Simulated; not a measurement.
HgS:
```
HgS
1.0
    4.03699     0.00000     0.00000
   -2.01850     3.49614     0.00000
    0.00000     0.00000     9.28108
Hg S
3 3
Cartesian
  2.77980   0.00000   6.18739
 -1.38990   2.40738   3.09369
  0.62860   1.08876   0.00000
  2.08840   0.00000   1.54685
 -1.04420   1.80861   7.73423
  0.97430   1.68753   4.64054
```

Relaxed with LDA.

Task: Give charges and volumes of the independent atoms from Bader basins, LDA (plane waves, PAW).

Result: 

```tsv
atom	Bader charge (e)	Bader volume (Å³)
Hg1	+0.46	22.3
S4	-0.46	21.4
```

Space group P3_221. Symmetry was held in the LDA relaxation. A crystal of weakly bound chains computed without a dispersion correction: the cell and the soft elastic constants depend strongly on that. Scalar-relativistic: spin–orbit coupling is off unless named, which matters more the heavier the elements.

Potentials: the later of the program's two PAW sets.
